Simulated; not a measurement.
ZnS:
```yaml
crystal:
  lattice:
    - [0.00000, 2.64836, 2.64836]
    - [2.64836, 0.00000, 2.64836]
    - [2.64836, 2.64836, 0.00000]
  atoms:
    - { symbol: S, position: [0.75000, 0.75000, 0.75000] }
    - { symbol: Zn, position: [0.00000, 0.00000, 0.00000] }
```

This is the LDA-relaxed structure.

Task: All from plane-wave PAW LDA, unless another level is named. Give the static dielectric constant ε0 (ions relaxed, cell fixed).

Result: 8.82.

Task: Predict the electronic dielectric constant ε∞ (DFPT).

Result: 6.18.

Task: Next, the largest static χ(2) component?

Result: 22 pm/V.

Task: Next, the Born charges (a third of the trace)?

Result: S -1.90, Zn +1.90 e.

Space group F-43m (zinc blende). The cell was relaxed with LDA under the symmetry of its start; phonons on a q-mesh show no instability.

Potentials: the later of the program's two PAW sets.
